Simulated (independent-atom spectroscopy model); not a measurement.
Calculated thin-foil intensities (RBEB ionisation, xraylib yields and rates) for an ideal detector. Only a fixed set of main lines is modelled (Kα, Kβ; from Sc Lℓ, Lη, Lα, Lβ1-4,6,15, Lγ1-3; from Gd Mα and Mβ, which are rough), and Siegbahn partners within 80 eV are merged at their weighted mean. Lines under 0.5 % are left out. Conditions: 200 keV beam, spectrum up to 10 keV.

Question: Which composition gives this spectrum?

```
energy (keV)  relative intensity
       0.446                 9.4
       0.454                 3.1
       0.511                37.6
       0.518                13.1
       0.590                 3.3
       2.010                50.4
       2.136                 2.2
       4.950               100.0
       5.427                13.2
```

In this model the signal per atom, relative to the largest, is 1.00 for the peak at 4.950, 0.864 for the peak at 2.010.

A. V₁₂P₇
B. V₁₁P₉
C. V₄P₃
D. V₁₀P₉

Answer: A. Assignments: 0.446 V Lℓ, 0.454 V Lη, 0.511 V Lα1,2, 0.518 V Lβ1, 0.590 V Lβ3,4, 2.010 P Kα1,2, 2.136 P Kβ1,3, 4.950 V Kα1,2, 5.427 V Kβ1,3. Intensity over signal per atom gives V 100.0/1.00 ≈ 100, P 50.4/0.864 ≈ 58, in the ratio 12 : 7.
